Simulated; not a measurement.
BeS:
```
CELL_PARAMETERS angstrom
      5.80959     0.00000     0.00000
      0.00000     3.44433     0.00000
      0.00000     0.00000     5.90794
ATOMIC_POSITIONS crystal
  Be 0.14377 0.25000 0.40402
  Be 0.35623 0.75000 0.90402
  Be 0.85623 0.75000 0.59598
  Be 0.64377 0.25000 0.09598
  S  0.77814 0.25000 0.41798
  S  0.72186 0.75000 0.91798
  S  0.22186 0.75000 0.58202
  S  0.27814 0.25000 0.08202
```

Cartesian axes are those of the cell as given.

### Question
Give the high-frequency dielectric tensor and the Born effective charge tensors of the independent atoms from DFPT, LDA (plane waves, PAW).

### Answer

ε∞:
```
4.98  0.00  0.00
0.00  5.23  0.00
0.00  0.00  5.17
```
Z* of atom 1 (Be), rows: field, columns: displacement, in e:
```
 1.50   0.00  -0.52
 0.00   1.62   0.00
-0.26   0.00   1.60
```
Z* of atom 5 (S), rows: field, columns: displacement, in e:
```
-1.50   0.00  -0.30
 0.00  -1.62   0.00
-0.42   0.00  -1.60
```

Space group Pnma. The start of the workflow was typed in or built on a structure type; neither database checked (COD, Materials Project) lists it. COD files the formula under space group No. 216. Whether it is the stable phase at ambient conditions was not checked. Symmetry was held in the LDA relaxation; whether a distortion lowers the energy is not shown. The volume moved by 19 % from the start of the relaxation.

Potentials: the earlier of the program's two PAW sets. The files were generated under PBE; for other functionals the program regenerates the frozen cores, and for LDA and PBEsol the local potential too.
